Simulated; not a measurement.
Consider the following.

CrN:
```cif
data_Cr2N2
_chemical_formula_sum 'Cr2 N2'
_space_group_name_H-M_alt 'P 1'
_space_group_IT_number 1
_cell_length_a 4.74615
_cell_length_b 4.74615
_cell_length_c 4.74615
_cell_angle_alpha 36.482
_cell_angle_beta 36.482
_cell_angle_gamma 36.482
loop_
_space_group_symop_operation_xyz
  'x, y, z'
loop_
_atom_site_label
_atom_site_type_symbol
_atom_site_fract_x
_atom_site_fract_y
_atom_site_fract_z
_atom_site_occupancy
Cr1 Cr 0.50000 0.50000 0.50000 1
Cr2 Cr 0.00000 0.00000 0.00000 1
N1 N 0.75000 0.75000 0.75000 1
N2 N 0.25000 0.25000 0.25000 1
```
The run is spin-polarised; directions of the spins, atom by atom: ↓ ↑ 0 0.

This is the PBEsol-relaxed structure.

Problem. All from the unnamed program at the PBEsol level (PAW), unless another level is named. Predict the electronic character.

Solution. metallic (no gap).

Problem. Give the formation energy from the elements (no fitted shifts).

Solution. -0.56 eV/atom.

Problem. What about the density of states at the Fermi level?

Solution. 0.18 states/eV per atom (mean over ±0.08 eV).

Space group R-3m. The workflow started from a Materials Project entry (that database holds measured and hypothetical structures alike); the Crystallography Open Database copy checked does not list it. COD files the formula under space group No. 225. Its standing as an ambient phase is unchecked. The PBEsol relaxation kept the symmetry of its start, as lowered by the spin order; whether a distortion lowers the energy is not shown. Spin order of the final state: antiferromagnetic, chosen from 5 collinear starts compared on coarse meshes (ties went to the first, and starts can fall back to one state), not a proven ground state. No Hubbard U is applied. The references are the lowest solids computed at this level, not always the standard phases (solids in place of the gases).

Potentials: the later of the program's two PAW sets.
